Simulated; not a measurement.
input.yaml:

```yaml
crystal:
  lattice:
    - [0.0, 3.5165566981, 3.5165566981]
    - [3.5165566981, 0.0, 3.5165566981]
    - [3.5165566981, 3.5165566981, 0.0]
  atoms:
    - { symbol: Pa, position: [0.0, 0.0, 0.0], spin: 1.66 }
    - { symbol: Sb, position: [0.25, 0.25, 0.25] }
basis:
  ecutwfc: 500
  ecutrho_ratio: 4
kpoints:
  mp_grid: { grid: [8, 8, 8] }
hamiltonian:
  xc: r2scan
scf:
  occupations: { method: gaussian, width: 0.05 }
output:
  forces: true
  stress: true
  eigenvalues: true
  populations: true
magnetization:
  spin_polarized: true
```

This is a trial structure: such lanthanide and actinide compounds mostly take the rock-salt structure.

Problem. Before reading the output: what should come out?

Solution. Pressure 0.8 GPa, gap on the mesh zero (metallic), site spin moments Pa 1.51 μB, largest force component 0.013 eV/Å (r²SCAN, scalar-relativistic).

Output, machine lines left out:

```
band count auto-derived: 24 (N_el = 28.0; filled up to band 14; 19 by the electrons, moments and atoms)
Pseudopotentials: kind: paw
Pseudopotential: Pa, paw, valence charge 13, recommended cutoff 500 eV (meta_gga), Pa.paw
Pseudopotential: Sb, paw, valence charge 15, recommended cutoff 500 eV (meta_gga), Sb.paw
Crystal: 2 atoms, lattice volume = 86.973 Å³
Basis set: ecut = 500 eV, 2229 PW (Γ), exchange–correlation on 160×160×160 points (64 copies of the dense FFT grid, shifted against one another)
Bands: 24, of which v1, the nominal top of the filled ones, is band 14 counted from 1 (13 counted from 0)
Symmetry: 24 space group operations
Space group: F-43m (ITA 216), of the structure as read, at distance tolerance 4.4e-5 Å
Magnetic group: BNS 216.74 (UNI 1576), of the structure as read, at distance tolerance 4.4e-5 Å
k-points: 29 of 512 (time reversal used)
Initial density: superposition of atomic densities (chi_scale 0.1, normalization cell)
Starting moments: Σ|m| = 1.66 μB on 1 of 2 sites
Initial wavefunctions: pseudopotential atomic-orbital guess
Functional: x = r2scan, c = r2scan; τ floored in thin density (d = 2e-4 eV/Å³)
```

```
SCF iter   1: F=—  HF=-20155.756344 eV  |F-HF|=—  |Δ(HF+E_count)|=         —  Δρ=1.92e-2 (↑1.92e-2 ↓1.33e-2)  dr2=1.47e0  dr2_τ=5.41e-3  dr2_m=3.84e-2  M=1.675 μB ∫|m|=1.710 μB
Mixer restart at iter 1: flushing history
SCF iter   2: F=—  HF=-20155.852041 eV  |F-HF|=—  |Δ(HF+E_count)|=   9.57e-2  Δρ=1.37e-2 (↑1.37e-2 ↓1.20e-2)  dr2=8.77e-1  dr2_τ=2.70e-3  dr2_m=1.04e-2  M=1.830 μB ∫|m|=1.899 μB  κ⁻¹=1.0e0(r=1)
SCF iter   3: F=—  HF=-20155.948860 eV  |F-HF|=—  |Δ(HF+E_count)|=   9.68e-2  Δρ=7.39e-3 (↑6.25e-3 ↓7.39e-3)  dr2=1.82e-1  dr2_τ=2.28e-3  dr2_m=5.48e-3  M=2.000 μB ∫|m|=2.160 μB  κ⁻¹=8.7e-2(r=2)
SCF iter   4: F=—  HF=-20156.049324 eV  |F-HF|=—  |Δ(HF+E_count)|=   1.00e-1  Δρ=4.70e-3 (↑4.55e-3 ↓4.70e-3)  dr2=1.02e-1  dr2_τ=2.93e-4  dr2_m=7.65e-4  M=2.000 μB ∫|m|=2.172 μB  κ⁻¹=2.5e-2(r=3)
SCF iter   5: F=—  HF=-20156.133769 eV  |F-HF|=—  |Δ(HF+E_count)|=   8.44e-2  Δρ=3.78e-3 (↑3.78e-3 ↓2.72e-3)  dr2=5.88e-2  dr2_τ=2.00e-4  dr2_m=7.63e-4  M=2.000 μB ∫|m|=2.143 μB  κ⁻¹=4.9e-3(r=4)
SCF iter   6: F=—  HF=-20156.163742 eV  |F-HF|=—  |Δ(HF+E_count)|=         —  Δρ=2.16e-3 (↑1.32e-3 ↓2.16e-3)  dr2=6.99e-3  dr2_τ=9.04e-5  dr2_m=8.11e-4  M=2.000 μB ∫|m|=2.108 μB
Mixer restart at iter 6: flushing history
SCF iter   7: F=—  HF=-20156.182628 eV  |F-HF|=—  |Δ(HF+E_count)|=   1.89e-2  Δρ=1.28e-3 (↑1.12e-3 ↓1.28e-3)  dr2=5.06e-3  dr2_τ=2.62e-5  dr2_m=7.50e-5  M=2.000 μB ∫|m|=2.125 μB  κ⁻¹=1.0e0(r=1)
SCF iter   8: F=—  HF=-20156.197770 eV  |F-HF|=—  |Δ(HF+E_count)|=   1.51e-2  Δρ=7.30e-4 (↑7.30e-4 ↓5.46e-4)  dr2=2.48e-3  dr2_τ=4.80e-6  dr2_m=2.62e-5  M=2.000 μB ∫|m|=2.143 μB  κ⁻¹=1.1e-1(r=2)
...
SCF 1 converged in 22 iterations: F = -20156.199706 eV  dr2 = 4.40e-9
Symmetry: 8 space group operations
k-points: 59 of 512 (time reversal used)
SCF 2 converged in 7 iterations: F = -20156.254229 eV  dr2 = 3.84e-9
SCF 3 converged in 2 iterations: F = -20156.254229 eV  dr2 = 1.85e-9
Symmetry: 2 space group operations
k-points: 150 of 512 (time reversal used)
SCF 4 converged in 9 iterations: F = -20156.277505 eV  dr2 = 1.73e-8
...
SCF iter   1: F=—  HF=-20156.199706 eV  |F-HF|=—  |Δ(HF+E_count)|=         —  Δρ=1.95e-6 (↑1.95e-6 ↓7.77e-7)  dr2=4.40e-9  dr2_τ=3.33e-11  dr2_m=8.91e-10  M=2.000 μB ∫|m|=2.138 μB
SCF iter   2: F=—  HF=-20156.270626 eV  |F-HF|=—  |Δ(HF+E_count)|=   7.09e-2  Δρ=2.24e-3 (↑2.24e-3 ↓1.09e-3)  dr2=1.50e-2  dr2_τ=1.15e-4  dr2_m=6.62e-4  M=2.000 μB ∫|m|=2.140 μB
SCF iter   3: F=—  HF=-20156.276977 eV  |F-HF|=—  |Δ(HF+E_count)|=   6.35e-3  Δρ=8.51e-4 (↑8.51e-4 ↓3.78e-4)  dr2=1.62e-3  dr2_τ=1.18e-5  dr2_m=1.55e-4  M=2.000 μB ∫|m|=2.148 μB
SCF iter   4: F=—  HF=-20156.277473 eV  |F-HF|=—  |Δ(HF+E_count)|=   4.96e-4  Δρ=1.63e-4 (↑1.63e-4 ↓7.75e-5)  dr2=7.06e-5  dr2_τ=4.96e-7  dr2_m=5.28e-6  M=2.000 μB ∫|m|=2.142 μB
```

```
an SCF from an earlier converged SCF that another search, or another magnetic order, replaced, along what its orbitals showed of its open shells (or to have them read), with 18 of the crystal's symmetry operations given up (65 k-points in place of 29), reached no lower state that the run goes on to. This is no proof of a minimum
SCF converged after 2 iterations
Stability not told: the SCF's own minimisation came to no verdict on its close; the lowest value that the minimisation read is 3.1e-2 (residual 4.2e-4): no lower mode is shown, and none is ruled out
Magnetization: 2.0000 μB (15.0000 up, 13.0000 down)
Absolute magnetization: 2.1430 μB (∫|ρ↑−ρ↓|, with the PAW one-centre terms)
Per-site moments (μB) at R_I (Å): [(1.51262, 1.25624), (-0.03886, 1.25624)]
Free energy (F): -20156.277505 eV
E sigma→0 (E₀):  -20156.276419 eV
Entropy (-TS):   -0.002172 eV (-1.086 meV/atom)
Fermi energy:    8.326362 eV
--- Forces (eV/Å), atoms counted from 1 ---
  atom   1  Pa    -0.01344419    -0.01342069     0.01342069
  atom   2  Sb     0.01344019     0.01344907    -0.01344907
--- Stress (GPa, compression-positive) ---
        0.832006       0.057133      -0.057133
        0.057300       0.831859      -0.056685
       -0.057300      -0.056685       0.831859
  P = ⅓ Tr σ = 0.8319 GPa (8.319 kbar)
--- Löwdin populations: 2 sites ---
  site symbol       q [e]    m [muB]
     0     Pa     12.7624     2.0912
     1     Sb     15.1711    -0.1226
```

Spin–orbit coupling, which matters for such heavy elements, is left out. The run wasn't fully tested for a lower electronic state. The order of the orbitals lowers the symmetry, along an axis that is one of several equivalent ones. Site moments are of spin, integrated over atomic spheres. Only parallel moments were tried, so the real magnetic order may be another.

Run time: the r2SCAN single point behind this (2 atoms in its input) needed 7.5 min of wall time on 2 threads (processor not recorded). The program was a development build.
